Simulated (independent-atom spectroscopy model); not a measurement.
**X-ray reflectivity of V / Si**

Simulated: specular X-ray reflectivity by Parratt recursion with Névot-Croce roughness and Henke factors; no beam divergence or background; θ is the grazing angle of incidence, not 2θ. Photon energy 8047.8 eV; layers from the top.

| layer | density (g/cm³) | thickness (nm) | roughness of its top (nm) |
| --- | --- | --- | --- |
| V | 5.84 | 18.3 | 0.97 |
| Si | 2.33 | substrate | 0.59 |

(θ (°), log₁₀ R): (0.100, -0.03), (0.150, -0.04), (0.200, -0.06), (0.250, -0.10), (0.300, -0.18), (0.350, -0.46), (0.400, -1.45), (0.450, -1.45), (0.500, -1.49), (0.550, -2.11), (0.600, -2.87), (0.650, -2.29), (0.700, -2.33), (0.750, -2.85), (0.800, -4.12), (0.850, -3.17), (0.900, -2.99), (0.950, -3.28), (1.000, -4.29), (1.050, -4.31), (1.100, -3.70), (1.150, -3.74), (1.200, -4.22), (1.250, -5.82), (1.300, -4.58), (1.350, -4.30), (1.400, -4.48), (1.450, -5.08), (1.500, -5.57), (1.550, -5.02), (1.600, -4.93), (1.650, -5.19), (1.700, -5.70), (1.750, -5.75), (1.800, -5.52), (1.850, -5.56), (1.900, -5.83), (1.950, -6.14), (2.000, -6.13), (2.050, -6.07), (2.100, -6.17), (2.150, -6.40), (2.200, -6.58), (2.250, -6.60), (2.300, -6.63), (2.350, -6.76), (2.400, -6.94), (2.450, -7.07), (2.500, -7.13), (2.550, -7.21), (2.600, -7.34), (2.650, -7.49), (2.700, -7.60), (2.750, -7.69), (2.800, -7.80), (2.850, -7.93), (2.900, -8.06), (2.950, -8.17), (3.000, -8.28), (3.050, -8.40)

The reflectivity stays below one half from 0.35° on. Away from its ends the grid shows 7 minima deeper than 0.02 in log₁₀ R, and log₁₀ R is -8.4 at 3.05°.
